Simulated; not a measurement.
BaHfO3:
```yaml
crystal:
  lattice:
    - [4.15809, 0.00000, 0.00000]
    - [0.00000, 4.15809, 0.00000]
    - [0.00000, 0.00000, 4.15809]
  atoms:
    - { symbol: Ba, position: [0.00000, 0.00000, 0.00000] }
    - { symbol: Hf, position: [0.50000, 0.50000, 0.50000] }
    - { symbol: O, position: [0.00000, 0.50000, 0.50000] }
    - { symbol: O, position: [0.50000, 0.50000, 0.00000] }
    - { symbol: O, position: [0.50000, 0.00000, 0.50000] }
```

x, y and z are the axes in which the lattice vectors are written.

**Question.** Give the high-frequency dielectric tensor and the Born effective charge tensors of the independent atoms from DFPT, the unnamed program at the PBEsol level (PAW).

**Answer.** 
ε∞:
```
4.76  0.00  0.00
0.00  4.76  0.00
0.00  0.00  4.76
```
Z* of atom 1 (Ba), rows: field, columns: displacement, in e:
```
2.77  0.00  0.00
0.00  2.77  0.00
0.00  0.00  2.77
```
Z* of atom 2 (Hf), rows: field, columns: displacement, in e:
```
5.85  0.00  0.00
0.00  5.85  0.00
0.00  0.00  5.85
```
Z* of atom 3 (O), rows: field, columns: displacement, in e:
```
-4.60   0.00   0.00
 0.00  -2.01   0.00
 0.00   0.00  -2.01
```

Space group Pm-3m (cubic perovskite). The PBEsol relaxation kept the symmetry of its start. The run is not spin-polarised. Spin–orbit coupling is left out wherever it is not named.

Potentials: the earlier of the program's two PAW sets. The files were generated under PBE; for other functionals the program regenerates the frozen cores, and for LDA and PBEsol the local potential too.
